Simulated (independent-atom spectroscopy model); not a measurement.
## KLiCoO₂: electron backscattering and penetration

Material: KLiCoO₂, density 3.417 g/cm³ (from a DFT-relaxed cell). Monte Carlo simulation with 6000 electron tracks, free-atom Dirac elastic cross sections and the Joy-Luo stopping power; no straggling, secondaries or channelling.

Beam tilt 70° from the normal.

```tsv
beam (keV)	backscatter coefficient	mean exit energy / beam energy	depth holding 99 % of tracks (nm)	median deposition depth (nm)	radius holding 90 % of exits (nm)
2	0.48	0.73	50	11	37
15	0.52	0.78	1300	330	950
30	0.53	0.79	4500	1100	3100
```

Run: 1.1 s of CPU time on 1 thread of Intel(R) Xeon(R) Processor @ 2.60GHz (shared host), peak memory 0.87 GiB.
